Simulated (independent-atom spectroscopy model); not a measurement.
# Angle-resolved photoemission from 0.47 nm MgO on SrTiO₃

Model calculation of the angle-resolved photoelectron peak ratio of a uniform film on a substrate, with effective attenuation lengths from TPP-2M inelastic mean free paths (nominal band gaps) corrected for elastic scattering by the single-scattering albedo, Dirac-Hartree-Slater cross sections, magic-angle geometry in the dipole approximation. Angles are from the surface normal. Film MgO (3.44 g/cm³) on SrTiO₃ (5.12 g/cm³), photon energy 1486.7 eV, peaks Mg 1s (film) and Ti 2p3/2 (substrate).

Attenuation lengths: 0.554 nm for the film peak in the film, 2.20 nm for the substrate peak in the film and 1.69 nm in the substrate.

The ratio is R = R∞·[1 − exp(−d/(L_f cos θ))]/exp(−d/(L_s cos θ)), with L_f and L_s the first two lengths and R∞ = 2.252 the ratio of the bulk signals, which holds the third.

| emission angle (°) | film/substrate ratio |
| --- | --- |
| 0 | 1.59 |
| 10 | 1.61 |
| 20 | 1.68 |
| 30 | 1.80 |
| 40 | 1.99 |
| 45 | 2.13 |
| 50 | 2.30 |
| 55 | 2.52 |
